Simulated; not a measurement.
Input file for the unnamed code:

Unnamed-code input:
```yaml
crystal:
  lattice:
    - [3.6857646502, 0.0, 0.0]
    - [-1.8428823251, 3.1919658194, 0.0]
    - [0.0, 0.0, 6.2021281233]
  atoms:
    - { symbol: Hf, position: [0.3333333333, 0.6666666667, 0.0313986579] }
    - { symbol: Te, position: [0.0, 0.0, 0.7253494076] }
    - { symbol: S, position: [0.6666666667, 0.3333333333, 0.2432519344] }
kpoints:
  mp_grid: { grid: [13, 13, 7] }
basis: { xc_grid: 2 }
hamiltonian:
  xc: lda
  pseudopotentials: { kind: paw }
scf:
  occupations: { method: gaussian, width: 0.05 }
relax:
  f_tol: 0.002
  max_steps: 60
  cell: { stress_tol: 0.008 }
output: { eigenvalues: true }
```

Output (shortened):

```
Relaxation: its limit of steps is 60 (relax.max_steps)
Pseudopotentials: kind: paw
Pseudopotential: Hf, paw, valence charge 26
Pseudopotential: Te, paw, valence charge 16
Pseudopotential: S, paw, valence charge 6
Functional definition: SPW92
Crystal: 3 atoms, lattice volume = 72.967 Å³
Basis set: ecut = 420 eV, 1401 PW (Γ), exchange–correlation on 50×50×90 points (8 copies of the dense FFT grid, shifted against one another)
Bands: 29, of which v1, the nominal top of the filled ones, is band 24 counted from 1 (23 counted from 0)
Symmetry: 6 space group operations
Space group: P3m1 (ITA 156), of the structure as read, at distance tolerance 4.2e-5 Å
k-points: 126 of 1183 (time reversal used)
PAW frozen core: Hf, regenerated for the run's functional, and the local potential with it
PAW frozen core: Te, regenerated for the run's functional, and the local potential with it
PAW frozen core: S, regenerated for the run's functional, and the local potential with it
Initial wavefunctions: pseudopotential atomic-orbital guess
Eigensolver: davidson
Functional: x = slater, c = lda
all-band conjugate gradients solve this SCF's bands
SCF 1 converged in 7 iterations: F = -23177.163535 eV  dr2 = 1.70e-8
relax step   1: F+E_penalty+E_count = -23177.16353546 eV  Δ(F+E_penalty+E_count) = +0.000e0 eV  max|allowed force component| = 8.820e-3 eV/Å  Δτ_max = 0.0000 Å  P = -0.044 GPa  Ω = 72.967 Å³  (7 SCF iters, dr2 threshold 1.00e-7 eV, accepted)
density extrapolation: transplant  |δρ|_rms = 3.151e-2 e/Å³  SAD shift = 1.047e-2 e/Å³
Crystal: 3 atoms, lattice volume = 72.745 Å³
Initial density: handed on by an earlier stage of this run
Initial wavefunctions: those handed on with the density
SCF 2 converged in 6 iterations: F = -23177.163608 eV  dr2 = 1.60e-9
relax step   2: F+E_penalty+E_count = -23177.16360777 eV  Δ(F+E_penalty+E_count) = -7.231e-5 eV  max|allowed force component| = 1.231e-2 eV/Å  Δτ_max = 0.0047 Å  P = -0.006 GPa  Ω = 72.745 Å³  energy of the carried Pulay correction = +4.524e-5 eV  (6 SCF …
density extrapolation: transplant  |δρ|_rms = 3.153e-2 e/Å³  SAD shift = 4.554e-3 e/Å³
Crystal: 3 atoms, lattice volume = 72.809 Å³
SCF 3 converged in 6 iterations: F = -23177.163613 eV  dr2 = 7.23e-11
relax step   3: F+E_penalty+E_count = -23177.16361337 eV  Δ(F+E_penalty+E_count) = -5.600e-6 eV  max|allowed force component| = 3.584e-3 eV/Å  Δτ_max = 0.0020 Å  P = +0.014 GPa  Ω = 72.809 Å³  energy of the carried Pulay correction = +3.216e-5 eV  (6 SCF …
density extrapolation: transplant  |δρ|_rms = 3.153e-2 e/Å³  SAD shift = 5.923e-4 e/Å³
Crystal: 3 atoms, lattice volume = 72.814 Å³
SCF 4 converged in 4 iterations: F = -23177.163613 eV  dr2 = 3.18e-10
relax step   4: F+E_penalty+E_count = -23177.16361308 eV  Δ(F+E_penalty+E_count) = +2.903e-7 eV  max|allowed force component| = 4.650e-4 eV/Å  Δτ_max = 0.0002 Å  P =  0.000 GPa  Ω = 72.814 Å³  energy of the carried Pulay correction = +3.109e-5 eV  (4 SCF …
Crystal: 3 atoms, lattice volume = 72.814 Å³
Initial wavefunctions: pseudopotential atomic-orbital guess (no wavefunctions were taken with the density)
SCF 5 converged in 7 iterations: F = -23177.163585 eV  dr2 = 5.53e-14
relax step   5: F+E_penalty+E_count = -23177.16358483 eV  Δ(F+E_penalty+E_count) = +2.825e-5 eV  max|allowed force component| = 4.569e-4 eV/Å  Δτ_max = 0.0000 Å  P =  0.000 GPa  Ω = 72.814 Å³  stress off target by 8.52e-4 GPa  SCF on the basis re-selected at …
SCF converged after 7 iterations
Stability not checked: this state was not tested for a lower state beside it, because too few of the mixer's solves of this state at the end of the SCF gave a …
Free energy (F): -23177.163585 eV
Harris-Foulkes:  -23177.163585 eV  (|F-HF|=0.00e0)
Internal energy: -23177.162578 eV  (E = F + TS)
E sigma→0 (E₀):  -23177.163081 eV
Entropy (-TS):   -0.001007 eV (-0.336 meV/atom)
Fermi energy:    11.814041 eV
--- Per-component energies (eV) ---
  E_band       = -376.547842
  E_kinetic    = 714.057416
  E_local      = -8755.186975  (includes V_loc(G=0)·N_el)
  E_nonlocal   = -1507.524797
  E_hartree    = 4302.389220
  E_xc         = -518.593259
  E_vxc        = -460.442491  (∫ρ·V_xc dr)
  E_paw        = -11764.276731  (= ΣΔE_a)
  E_vpaw       = 1027.770753  (= ΣTr[D̂ρ^β])
  E_aug_tail   = -0.000188  (compensation charges beyond the density's cutoff)
  E_ewald      = -5651.316364
  E_core_change = 3.289101  (= ΣΔE_core)
  E_smearing   = -0.001007  (= −TS)
  E_closure    =  0.000000  (closes the sum)
  Σ components = -23177.163585   (vs F -23177.163585, Δ=0.00e0)
--- Forces (eV/Å), atoms counted from 1 ---
  atom   1  Hf     0.00000000     0.00000000     0.00045691
  atom   2  Te     0.00000000     0.00000000    -0.00016743
  atom   3  S      0.00000000     0.00000000    -0.00028934
  max |Σ_I F_I| component: 1.37e-7 eV/Å
--- Stress (GPa, compression-positive) ---
       -0.000261       0.000000       0.000000
        0.000000      -0.000261       0.000000
        0.000000       0.000000      -0.000852
  P = ⅓ Tr σ = -0.0005 GPa (-0.005 kbar)
  The stress holds the Pulay correction. Without it, at fixed plane waves, as pw.x and ABINIT print it: P = -0.0331 GPa
  The stress includes an estimate of the error left by incomplete SCF convergence (largest component 0.0000 GPa).
--- Band table (eV; the first three rows and the last of 126) ---
  k-point 0: bands = ["-50.8839", "-24.5665", "-24.5665", "-24.5361", "-24.5361", "-24.5227", "-19.5780", "-19.5187", "-19.5187", "-2.1918", "-0.9212", "-0.8987", "-0.8887", "-0.8887", "-0.8840", "-0.8775", "-0.8775", "0.2086", "5.7609", "8.1695", "8.1695", …
  k-point 1: bands = ["-50.8839", "-24.5665", "-24.5665", "-24.5361", "-24.5361", "-24.5228", "-19.5780", "-19.5187", "-19.5187", "-2.1632", "-0.9191", "-0.8971", "-0.8887", "-0.8887", "-0.8840", "-0.8775", "-0.8775", "0.1286", "5.9529", "8.1755", "8.1755", …
  k-point 2: bands = ["-50.8839", "-24.5665", "-24.5665", "-24.5361", "-24.5361", "-24.5227", "-19.5781", "-19.5187", "-19.5187", "-2.0939", "-0.9146", "-0.8905", "-0.8888", "-0.8888", "-0.8840", "-0.8775", "-0.8775", "-0.0531", "6.4639", "8.1893", "8.1893", …
  k-point 125: bands = ["-50.8779", "-24.5626", "-24.5590", "-24.5399", "-24.5380", "-24.5161", "-19.6513", "-19.6225", "-19.5330", "-1.2652", "-0.9078", "-0.8992", "-0.8937", "-0.8859", "-0.8830", "-0.8804", "-0.7137", "1.2744", "6.7300", "7.0722", "7.3752", …
  band table: 29 of 29 bands, residual norms ≤ 1.0e-3 eV
--- Relaxed structure (4 steps of the walk, 4 accepted, 1 SCFs on fresh bases) ---
  F+E_penalty+E_count = -23177.16358483 eV   max|allowed force component| = 4.569e-4 eV/Å   (the final SCF, on the basis selected at the relaxed cell)
to start a new deck from the relaxed geometry:
  cell:  # Å, volume = 72.8145 Å³
    - [3.6826666659938647, -2.2929689116396803e-19, 0.0]
    - [-1.8413333329969324, 3.189282886420829, 0.0]
    - [0.0, 0.0, 6.199581298330168]
  atoms:
    - { symbol: Hf, position: [0.3333333333333333, 0.6666666666666666, 0.0313422342885678] }
    - { symbol: Te, position: [0.0, 0.0, 0.7249218260221411] }
    - { symbol: S, position: [0.6666666666666665, 0.3333333333333333, 0.24373593958929116] }
```

Cost: very roughly 110 core-seconds on shared cores.

The first step of the workflow began from a Materials Project structure, measured or hypothetical; the Crystallography Open Database copy checked does not list it. Its standing as an ambient phase is unchecked. Symmetry was held in the LDA relaxation; its stability against distortions is not shown here. No spin polarisation was allowed. A crystal of weakly bound layers computed without a dispersion correction: the cell and the soft elastic constants depend strongly on that. Spin–orbit coupling is left out wherever it is not named.

Potentials: the later of the program's two PAW sets.

The unnamed code is a plane-wave DFT program.
